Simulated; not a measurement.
Te$_{2}$Ru in space group Pnnm (No. 58; Ru on 2a, Te on 4g) at seven volumes, PBE in a plane-wave PAW code, shape and atoms relaxed at each. One row is withheld.

```json
[
 {"V (Å³/atom)": "21.334", "P (GPa)": "12.74"},
 {"V (Å³/atom)": "22.037", "P (GPa)": "?"},
 {"V (Å³/atom)": "22.741", "P (GPa)": "3.51"},
 {"V (Å³/atom)": "23.444", "P (GPa)": "0.00"},
 {"V (Å³/atom)": "24.147", "P (GPa)": "-2.93"},
 {"V (Å³/atom)": "24.851", "P (GPa)": "-5.37"},
 {"V (Å³/atom)": "25.554", "P (GPa)": "-7.39"}
]
```

**Question.** Fit the shown pressures and predict the withheld one.

**Answer.** P = (3/2)B₀(x^(7/2) − x^(5/2))[1 + (3/4)(B′ − 4)(x − 1)] with x = (V₀/V)^(2/3). Least squares on the six rows gives V₀ = 23.444 Å³/atom, B₀ = 107 GPa, B′ = 5.03. At V = 22.037, x = 1.0421 and P = 7.74 GPa. The run itself gave 7.71 GPa.

The workflow started from an entry of the Crystallography Open Database (COD), which files this formula under 2 space groups. Its standing as an ambient phase is unchecked. Symmetry was held in the PBE relaxation; whether a distortion lowers the energy is not shown. No spin polarisation was allowed. Spin–orbit coupling is left out wherever it is not named.

Potentials: the later of the program's two PAW sets.
